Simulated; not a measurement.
YbZn (CsCl type, space group No. 221) under volume change, DFT-r²SCAN with PAW potentials, scaled uniformly.

```json
[
 {"V (Å³/atom)": "20.254", "E − E(relaxed) (meV/atom)": "32.6", "P (GPa)": "5.70"},
 {"V (Å³/atom)": "20.922", "E − E(relaxed) (meV/atom)": "13.6", "P (GPa)": "3.47"},
 {"V (Å³/atom)": "21.589", "E − E(relaxed) (meV/atom)": "3.2", "P (GPa)": "1.59"},
 {"V (Å³/atom)": "22.257", "E − E(relaxed) (meV/atom)": "0.0", "P (GPa)": "-0.01"},
 {"V (Å³/atom)": "22.925", "E − E(relaxed) (meV/atom)": "(withheld)", "P (GPa)": "(withheld)"},
 {"V (Å³/atom)": "23.592", "E − E(relaxed) (meV/atom)": "(withheld)", "P (GPa)": "(withheld)"},
 {"V (Å³/atom)": "24.260", "E − E(relaxed) (meV/atom)": "23.5", "P (GPa)": "-3.47"}
]
```

Question: What belongs in the gaps?

Answer: 
- 22.925, E − E(relaxed) (meV/atom): 2.9
- 22.925, P (GPa): -1.36
- 23.592, E − E(relaxed) (meV/atom): 11.0
- 23.592, P (GPa): -2.50

Question: What does a third-order Birch–Murnaghan fit give for V₀, B₀ and B′?

Answer: V₀ = 22.25 Å³/atom, B₀ = 48.9 GPa, B′ = 4.5.

Space group Pm-3m (CsCl type). The workflow started from an entry of the Crystallography Open Database (COD). Its standing as an ambient phase is unchecked. The cell was relaxed with r²SCAN under the symmetry of its start; its stability against distortions is not shown here. The workflow began spin-polarised and lost its moments. The result is non-magnetic, with the 4f shell of Yb nearly full. The 4f shell is in the valence. No Hubbard U is applied. Scalar-relativistic: spin–orbit coupling is off unless named, which matters more the heavier the elements.

Potentials: the later of the program's two PAW sets.
